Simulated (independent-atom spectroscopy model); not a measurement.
**Angle-resolved photoemission from 0.43 nm B₄C on SiC**

Model calculation of the angle-resolved photoelectron peak ratio of a uniform film on a substrate, with effective attenuation lengths from TPP-2M inelastic mean free paths (nominal band gaps) corrected for elastic scattering by the single-scattering albedo, Dirac-Hartree-Slater cross sections, magic-angle geometry in the dipole approximation. Angles are from the surface normal. Film B₄C (2.39 g/cm³) on SiC (3.21 g/cm³), photon energy 1253.6 eV, peaks B 1s (film) and Si 2s (substrate).

Attenuation lengths: 2.49 nm for the film peak in the film, 2.57 nm for the substrate peak in the film and 2.16 nm in the substrate.

The ratio is R = R∞·[1 − exp(−d/(L_f cos θ))]/exp(−d/(L_s cos θ)), with L_f and L_s the first two lengths and R∞ = 1.420 the ratio of the bulk signals, which holds the third.

| emission angle (°) | film/substrate ratio |
| --- | --- |
| 0 | 0.266 |
| 10 | 0.270 |
| 20 | 0.285 |
| 30 | 0.311 |
| 40 | 0.356 |
| 45 | 0.389 |
| 50 | 0.434 |
| 55 | 0.494 |
